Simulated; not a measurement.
# How the vibrations of AgO change with volume

These are results of DFT LDA, scalar-relativistic, plane waves, PAW, not measurements. Cutoff 420 eV, 16×16×16 k-points (Γ-centred), Fermi-Dirac smearing of 0.15 eV. No spin polarisation. Phonons by linear response, acoustic sum rule imposed.

The cell, relaxed at this level:
```cif
data_structure
_symmetry_space_group_name_H-M 'F-43m'
_symmetry_Int_Tables_number 216
_cell_length_a 4.8881
_cell_length_b 4.8881
_cell_length_c 4.8881
_cell_angle_alpha 90.000
_cell_angle_beta 90.000
_cell_angle_gamma 90.000
_cell_volume 116.79
loop_
_atom_site_label
_atom_site_type_symbol
_atom_site_symmetry_multiplicity
_atom_site_Wyckoff_symbol
_atom_site_fract_x
_atom_site_fract_y
_atom_site_fract_z
_atom_site_occupancy
Ag1 Ag 4 a 0.00000 0.00000 0.00000 1
O1 O 4 c 0.25000 0.25000 0.25000 1
```

In a metal, frequencies depend on the k mesh and the smearing, soft modes most. Spin polarisation was left out, and a magnetic state may lie lower.

Cells at 0.98 and 1.02 times the equilibrium volume were relaxed in shape and atoms as far as symmetry leaves them free; γ = −d ln ν / d ln V, modes matched by rank.

(1) Give the optical frequencies at Γ (cm⁻¹) at the three volumes and the mode Grüneisen parameters.

(2) What pressures hold the two strained cells, and what bulk modulus follows?

## Answers

(1)
```json
{"0.98 V": "270", "V": "255", "1.02 V": "239", "γ": "3.02", "degeneracy": "3"}
```

(2) 2.62 GPa at 0.98 V and -2.32 GPa at 1.02 V, so B = −dP/d ln V ≈ 123 GPa.

Wall times, where recorded: LDA single point (2 runs, 2 atoms), 5.6 to 6 s each; LDA cell relaxation (2 atoms), 42 s; LDA phonon run (3 runs), 52 to 56 s each. They ran on one thread of Arm Neoverse V1. Launch command: `dft run input.yaml --threads 1 --pin off --max-ram 3072MiB --backend cpu --events-out ev --progress --plain --runs-dir out`. Each time covers all that its run computed. The hosts were shared, and the program was a development build.
